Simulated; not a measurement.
YbSe:
```xyz
2
Lattice="0.0000 2.9121 2.9121 2.9121 0.0000 2.9121 2.9121 2.9121 0.0000" Properties=species:S:1:pos:R:3 pbc="T T T"
Yb     2.9121     2.9121     2.9121
Se     0.0000     0.0000     0.0000
```

Relaxed with r²SCAN. Special points in fractions of this cell's reciprocal vectors: Γ (0.000, 0.000, 0.000); X (0.500, 0.000, 0.500); U (0.625, 0.250, 0.625); K (0.375, 0.375, 0.750); L (0.500, 0.500, 0.500); W (0.500, 0.250, 0.750).

Task: List the band energies nearest the Fermi level at these points for the unnamed program at the r²SCAN with spin–orbit coupling level (PAW).

Result: In eV from the Fermi level; about four levels below and three above (degenerate sets whole), none deeper than 8.9 eV; points with the same levels are listed once.

```tsv
k	below	above
Γ	-0.03 -0.03 -0.03 -0.03	0.08 0.08 1.07 1.07
X	-0.13 -0.13 -0.03 -0.03	2.45 2.45 3.67 3.67
U	-0.19 -0.19 -0.19 -0.19 -0.13 -0.13	0.94 0.94 3.82 3.82
L	-0.19 -0.19 -0.15 -0.15	2.63 2.63 4.07 4.07
W	-0.19 -0.19 -0.14 -0.14	2.35 2.35 2.47 2.47
```

Space group Fm-3m (rock salt). The workflow started from an entry of the Crystallography Open Database (COD). Whether it is the stable phase at ambient conditions was not checked. Symmetry was held in the r²SCAN relaxation; its stability against distortions is not shown here. The workflow began spin-polarised and lost its moments. The 4f shell is in the valence. No Hubbard U is applied.

Potentials: the later of the program's two PAW sets.
